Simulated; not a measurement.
Geometry optimisation: input, command and trajectory.

```yaml
crystal:
  lattice:
    - [-1.96, 1.96, 7.61]
    - [1.96, -1.96, 7.61]
    - [1.96, 1.96, -7.61]
  atoms:
    - { symbol: Tl, position: [0.0, 0.0, 0.0] }
    - { symbol: Ag, position: [0.75, 0.25, 0.5] }
    - { symbol: Te, position: [0.369, 0.369, 0.0] }
    - { symbol: Te, position: [0.631, 0.631, 0.0] }
basis:
  ecutwfc: 420
kpoints:
  mp_grid: { grid: [16, 16, 16] }
hamiltonian:
  xc: pbe
  dispersion: d3bj
scf:
  occupations: { method: gaussian, width: 0.1 }
output:
  forces: true
  stress: true
  eigenvalues: true
  write_density: true
  write_potential: true
  elf: true
  volumetric_format: npy
relax:
  adjacent_minimum: "off"
  f_tol: 0.005
  max_steps: 80
  cell: { stress_tol: 0.05 }
```

```bash
dft run input.yaml --threads 2 --pin off --max-ram 5120MiB --backend cpu --events-out ev --progress --plain --runs-dir out
```

Theory: DFT PBE+D3(BJ), scalar-relativistic, plane waves, PAW.

Of 15 frames 10 are shown, positions in Å and forces in eV/Å; the SCF threshold varies from step to step. Steps run on the plane waves of an earlier cell, with a Pulay correction in the pressure. The basis is chosen afresh for the last frame, the zero of the energies, and at times for earlier ones too; energy and pressure step there, also at an unchanged geometry. Here that happened at step 9 (-5 meV/atom, 0.3 GPa); the frames before carry an error of that size.

```xyz
4
Lattice="-1.9600 1.9600 7.6100 1.9600 -1.9600 7.6100 1.9600 1.9600 -7.6100" Properties=species:S:1:pos:R:3:forces:R:3 pbc="T T T" step=1 free_energy_over_end_meV_per_atom=71.37 pressure_GPa=1.07
Tl    0.0000    0.0000    0.0000    0.0000    0.0000    0.0000
Ag    0.0000    1.9600    3.8050    0.0000    0.0000    0.0000
Te    0.0000    0.0000    5.6162    0.0000    0.0000    0.3657
Te    0.0000    0.0000    9.6038    0.0000    0.0000   -0.3657
4
Lattice="-1.8588 1.8588 8.3278 1.8588 -1.8588 8.3278 1.8588 1.8588 -8.3278" Properties=species:S:1:pos:R:3:forces:R:3 pbc="T T T" step=3 free_energy_over_end_meV_per_atom=22.25 pressure_GPa=0.02
Tl    0.0000    0.0000    0.0000    0.0000    0.0000    0.0000
Ag    0.0000    1.8588    4.1639    0.0000    0.0000    0.0000
Te    0.0000    0.0000    6.1928    0.0000    0.0000   -0.0874
Te    0.0000    0.0000   10.4629    0.0000    0.0000    0.0874
4
Lattice="-1.8203 1.8203 8.6174 1.8203 -1.8203 8.6174 1.8203 1.8203 -8.6174" Properties=species:S:1:pos:R:3:forces:R:3 pbc="T T T" step=4 free_energy_over_end_meV_per_atom=15.96 pressure_GPa=0.25
Tl    0.0000    0.0000    0.0000    0.0000    0.0000    0.0000
Ag    0.0000    1.8203    4.3087    0.0000    0.0000    0.0000
Te    0.0000    0.0000    6.3762    0.0000    0.0000   -0.0434
Te    0.0000    0.0000   10.8585    0.0000    0.0000    0.0434
4
Lattice="-1.7636 1.7636 9.1020 1.7636 -1.7636 9.1020 1.7636 1.7636 -9.1020" Properties=species:S:1:pos:R:3:forces:R:3 pbc="T T T" step=6 free_energy_over_end_meV_per_atom=12.22 pressure_GPa=0.06
Tl    0.0000    0.0000    0.0000    0.0000    0.0000    0.0000
Ag    0.0000    1.7636    4.5510    0.0000    0.0000    0.0000
Te    0.0000    0.0000    6.6892    0.0000    0.0000   -0.0220
Te    0.0000    0.0000   11.5147    0.0000    0.0000    0.0220
4
Lattice="-1.7756 1.7756 9.0249 1.7756 -1.7756 9.0249 1.7756 1.7756 -9.0249" Properties=species:S:1:pos:R:3:forces:R:3 pbc="T T T" step=7 free_energy_over_end_meV_per_atom=12.06 pressure_GPa=0.02
Tl    0.0000    0.0000    0.0000    0.0000    0.0000    0.0000
Ag    0.0000    1.7756    4.5124    0.0000    0.0000    0.0000
Te    0.0000    0.0000    6.6346    0.0000    0.0000   -0.0062
Te    0.0000    0.0000   11.4152    0.0000    0.0000    0.0062
4
Lattice="-1.7745 1.7745 9.0388 1.7745 -1.7745 9.0388 1.7745 1.7745 -9.0388" Properties=species:S:1:pos:R:3:forces:R:3 pbc="T T T" step=9 free_energy_over_end_meV_per_atom=7.52 pressure_GPa=0.32
Tl    0.0000    0.0000    0.0000    0.0000    0.0000    0.0000
Ag    0.0000    1.7745    4.5194    0.0000    0.0000    0.0000
Te    0.0000    0.0000    6.6423    0.0000    0.0000   -0.0006
Te    0.0000    0.0000   11.4353    0.0000    0.0000    0.0006
4
Lattice="-1.7539 1.7539 9.2579 1.7539 -1.7539 9.2579 1.7539 1.7539 -9.2579" Properties=species:S:1:pos:R:3:forces:R:3 pbc="T T T" step=10 free_energy_over_end_meV_per_atom=3.73 pressure_GPa=0.07
Tl    0.0000    0.0000    0.0000    0.0000    0.0000    0.0000
Ag    0.0000    1.7539    4.6289    0.0000    0.0000    0.0000
Te    0.0000    0.0000    6.7918    0.0000    0.0000   -0.0310
Te    0.0000    0.0000   11.7239    0.0000    0.0000    0.0310
4
Lattice="-1.6942 1.6942 9.8091 1.6942 -1.6942 9.8091 1.6942 1.6942 -9.8091" Properties=species:S:1:pos:R:3:forces:R:3 pbc="T T T" step=12 free_energy_over_end_meV_per_atom=0.39 pressure_GPa=-0.24
Tl    0.0000    0.0000    0.0000    0.0000    0.0000    0.0000
Ag    0.0000    1.6942    4.9046    0.0000    0.0000    0.0000
Te    0.0000    0.0000    7.1674    0.0000    0.0000   -0.0692
Te    0.0000    0.0000   12.4508    0.0000    0.0000    0.0692
4
Lattice="-1.7005 1.7005 9.7245 1.7005 -1.7005 9.7245 1.7005 1.7005 -9.7245" Properties=species:S:1:pos:R:3:forces:R:3 pbc="T T T" step=13 free_energy_over_end_meV_per_atom=-0.07 pressure_GPa=0.02
Tl    0.0000    0.0000    0.0000    0.0000    0.0000    0.0000
Ag    0.0000    1.7005    4.8622    0.0000    0.0000    0.0000
Te    0.0000    0.0000    7.0988    0.0000    0.0000    0.0054
Te    0.0000    0.0000   12.3501    0.0000    0.0000   -0.0054
4
Lattice="-1.7028 1.7028 9.7091 1.7028 -1.7028 9.7091 1.7028 1.7028 -9.7091" Properties=species:S:1:pos:R:3:forces:R:3 pbc="T T T" step=15 free_energy_over_end_meV_per_atom=0.00 pressure_GPa=-0.02
Tl    0.0000    0.0000    0.0000    0.0000    0.0000    0.0000
Ag    0.0000    1.7028    4.8546    0.0000    0.0000    0.0000
Te    0.0000    0.0000    7.0897    0.0000    0.0000   -0.0006
Te    0.0000    0.0000   12.3286    0.0000    0.0000    0.0006
```

Time: 16 min on 2 threads of Intel(R) Xeon(R) 6975P-C (Granite Rapids), on a shared host, peak memory 1.5 GiB.

Spin–orbit coupling is left out, which can shift energies with elements as heavy as these.